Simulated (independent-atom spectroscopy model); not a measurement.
Simulated without chemical shifts from Dirac-Slater cross sections, dipole angular factors and TPP-2M paths; analyser transmission is flat. The TPP-2M gap parameter is set to 0, which shortens the paths if the solid is an insulator. The tabulated P 2p energy lies about 5 eV above that of elemental phosphorus, near the values of phosphates. At this photon energy non-dipole terms are ignored and TPP-2M is extrapolated. Listed are full shells bound by more than 14 eV, with kinetic energy above 150 eV and area above 1 % of the strongest (a doublet is listed only if both partners pass the cuts on binding and kinetic energy, and then whole if its stronger partner passes 1 %); Auger lines and the 2s levels of N, O and F are left out, and shallow levels are bands in real solids. Conditions: photon energy 9251.7 eV, 54.7° between source and analyser; density 3.225 g/cm³.

Q: Which composition gives this spectrum?

| binding energy (eV) | relative intensity |
| --- | --- |
| 66.3 | 2.1 |
| 189.3 | 2.9 |
| 512.1 | 4.3 |
| 519.8 | 2.3 |
| 532.0 | 15.8 |
| 626.7 | 14.3 |
| 1303.0 | 4.0 |
| 2145.5 | 35.3 |
| 5465.0 | 100.0 |

In this model the signal per atom, relative to the largest, is 1.00 for the peak at 5465.0, 0.353 for the peak at 2145.5, 0.0316 for the peak at 532.0, 0.160 for the peak at 1303.0.

A. MgVP₂O₇
B. MgV₂P₂O₁₀
C. MgV₄P₄O₂₀
D. Mg₂V₃P₈O₄₀

A: C. Assignments: 66.3 V 3s, 189.3 P 2s, 512.1 V 2p3/2, 519.8 V 2p1/2, 532.0 O 1s, 626.7 V 2s, 1303.0 Mg 1s, 2145.5 P 1s, 5465.0 V 1s. Intensity over signal per atom gives V 100.0/1.00 ≈ 100, P 35.3/0.353 ≈ 100, O 15.8/0.0316 ≈ 500, Mg 4.0/0.160 ≈ 25, in the ratio 4 : 4 : 20 : 1.
